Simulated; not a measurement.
Al3Pt2 (space group P-3m1)

```xyz
5
Lattice="4.2042 0.0000 0.0000 -2.1021 3.6410 0.0000 0.0000 0.0000 5.1844" Properties=species:S:1:pos:R:3 pbc="T T T"
Al     0.0000     0.0000     0.0000
Al     0.0000     2.4273     3.3524
Al     2.1021     1.2137     1.8320
Pt     0.0000     2.4273     0.8536
Pt     2.1021     1.2137     4.3308
```

Two coordinates are scanned: the volume, and the ratio of the stretch along z (the conventional c axis) to the stretch across it. Atoms keep their fractional coordinates.

The numbers are results of PBEsol (plane waves to 420 eV, PAW, scalar-relativistic), not measurements. k mesh 13×13×9 (Γ-centred), Fermi-Dirac smearing 0.05 eV. Stress and pressure are positive under compression. As the atoms are clamped, bonds stretch with the cell, which overstates energies and stresses. With partly filled bands, the response to shear is sensitive to the k mesh, so small differences along c/a are uncertain. Al3Pt2 is run without spin polarisation. Al3Pt2 was relaxed with its symmetry unable to fall. Spin-orbit coupling is left out, though Pt is heavy. This structure of Al3Pt2 comes from the Materials Project and wasn't matched to a measured cell, so whether it has been observed is unchecked.

At one point of the scan the stress tensor (GPa) is:

```
    4.9      0.0      0.0
    0.0      4.9      0.0
    0.0      0.0     -3.0
```

Task: Which point is it?
(A) V/V₀ = 1.000, (c/a)/(c/a)₀ = 1.040
(B) V/V₀ = 0.973, (c/a)/(c/a)₀ = 1.000
(C) V/V₀ = 0.960, (c/a)/(c/a)₀ = 1.013
(D) V/V₀ = 0.987, (c/a)/(c/a)₀ = 1.040

Result: D, V/V₀ = 0.987, (c/a)/(c/a)₀ = 1.040

(A scan under strain: stresses follow from slopes of the energy per volume, elastic moduli from its curvatures.)
